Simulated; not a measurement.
# RaH2 (fluorite structure)

Level of theory: DFT, PBE, scalar-relativistic, no spin polarisation; plane waves to 600 eV with PAW datasets, Γ-centred 10×10×10 mesh, 0.05 eV Gaussian smearing; PAW files: the program's generated set soft_2.

```cif
data_structure
_symmetry_space_group_name_H-M 'P 1'
_symmetry_Int_Tables_number 1
_cell_length_a 4.6331
_cell_length_b 4.6331
_cell_length_c 4.6331
_cell_angle_alpha 60.000
_cell_angle_beta 60.000
_cell_angle_gamma 60.000
_cell_volume 70.32
loop_
_atom_site_label
_atom_site_type_symbol
_atom_site_fract_x
_atom_site_fract_y
_atom_site_fract_z
_atom_site_occupancy
Ra1 Ra 0.00000 0.00000 0.00000 1
H1 H 0.25000 0.25000 0.25000 1
H2 H 0.75000 0.75000 0.75000 1
```

The structure was built from a prototype; whether the compound forms in it isn't claimed.

Cell and atoms are those of this level's equilibrium.

* Space group: Fm-3m (No. 225)
* Volume: 23.44 Å³/atom
* Band gap: 1.63 eV
* Smallest direct gap: 1.87 eV
* Bader charges: Ra 1.45; H -0.72 e
* Formation energy from the elements (0 K, uncorrected): -0.38 eV/atom
* Bulk modulus (Birch–Murnaghan): 25 GPa
* Pressure derivative B0′: 3.7
* Elastically stable: yes

Task: What does PBE give for the Poisson's ratio?

Result: 0.24.

Bader charges against formal ones: Ra +1.45 (+2), H −0.72 (−1). The cations give up 72 % of the formal charge; Bader charges stay under formal ones because the anions' density reaches into the cations' basins.

Formal charges Ra²⁺, H⁻ balance and leave closed shells on every ion, so a band insulator is expected, and the gap is 1.63 eV.

Semilocal functionals underestimate band gaps, commonly by a third or more. Spin–orbit coupling, which matters for such heavy elements, is left out.

Wall time of the runs with 3 atoms in the input, where recorded: PBE single point (8 runs), 4.4 to 27 s each; PBE elastic-constant run, 88 s. They ran on 2 threads (processor not recorded). Each time covers all that its run computed. The program was a development build.
